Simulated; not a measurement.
A starting guess for GaP:

```
CELL_PARAMETERS angstrom
      3.69185     0.00000     0.00000
     -1.84592     3.19723     0.00000
      0.00000     0.00000     5.14553
ATOMIC_POSITIONS crystal
  Ga 0.00000 0.00000 0.00000
  Ga 0.00000 0.00000 0.50000
  P  0.33333 0.66667 0.25000
  P  0.66667 0.33333 0.75000
```

### Question
What pressure does the unnamed program at the PBE level (PAW) find here?

### Answer
18.4 GPa.

### Question
Cell and atoms are relaxed under the start's symmetry. What changes?

### Answer
The volume grows by 14.2 % and the energy changes by -245 meV/atom; space group P6_3/mmc. Structure at the end of this first relaxation, on a coarse k-mesh:
```
CELL_PARAMETERS angstrom
      3.61240     0.00000     0.00000
     -1.80620     3.12843     0.00000
      0.00000     0.00000     6.13801
ATOMIC_POSITIONS crystal
  Ga 0.00000 0.00000 0.00000
  Ga 0.00000 0.00000 0.50000
  P  0.33333 0.66667 0.25000
  P  0.66667 0.33333 0.75000
```

A made-up cell: these elements were put on the sites of a structure type; neither database checked (COD, Materials Project) lists it. It is not the phase usual at ambient conditions (space group No. 216). The PBE relaxation kept the symmetry of its start; whether a distortion lowers the energy is not shown. Scalar-relativistic: spin–orbit coupling is off unless named, which matters more the heavier the elements.

Potentials: the earlier of the program's two PAW sets.
